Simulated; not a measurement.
GdN (CsCl type, space group No. 221) under volume change, plane-wave PAW PBEsol, scaled uniformly.

| V (Å³/atom) | E − E(relaxed) (meV/atom) | P (GPa) |
|---|---|---|
| 12.130 | 62.4 | 18.07 |
| 12.530 | 26.2 | 11.09 |
| 12.930 | (withheld) | (withheld) |
| 13.330 | 0.0 | 0.00 |
| 13.730 | 5.6 | -4.36 |
| 14.130 | 21.2 | -8.07 |
| 14.530 | (withheld) | (withheld) |

**Question.** Fill in the missing entries.

**Answer.** 
- 14.530, E − E(relaxed) (meV/atom): 45.4
- 14.530, P (GPa): -11.25
- 12.930, E − E(relaxed) (meV/atom): 6.2
- 12.930, P (GPa): 5.11

**Question.** What does a third-order Birch–Murnaghan fit give for V₀, B₀ and B′?

**Answer.** V₀ = 13.33 Å³/atom, B₀ = 157 GPa, B′ = 4.2.

Space group Pm-3m (CsCl type). The cell is a constructed one: a structure type filled with these elements; neither database checked (COD, Materials Project) lists it. COD files the formula under space group No. 225. Whether it is the stable phase at ambient conditions was not checked. The PBEsol relaxation kept the symmetry of its start. At this level the phase is mechanically unstable. The final state is ferromagnetic, chosen from 3 collinear starts compared on coarse meshes (ties went to the first, and starts can fall back to one state), not a proven ground state. The 4f shell is in the valence, and the state reached may lie above the lowest one. No Hubbard U is applied. Spin–orbit coupling is left out wherever it is not named.

Potentials: the earlier of the program's two PAW sets. The files were generated under PBE; for other functionals the program regenerates the frozen cores, and for LDA and PBEsol the local potential too.
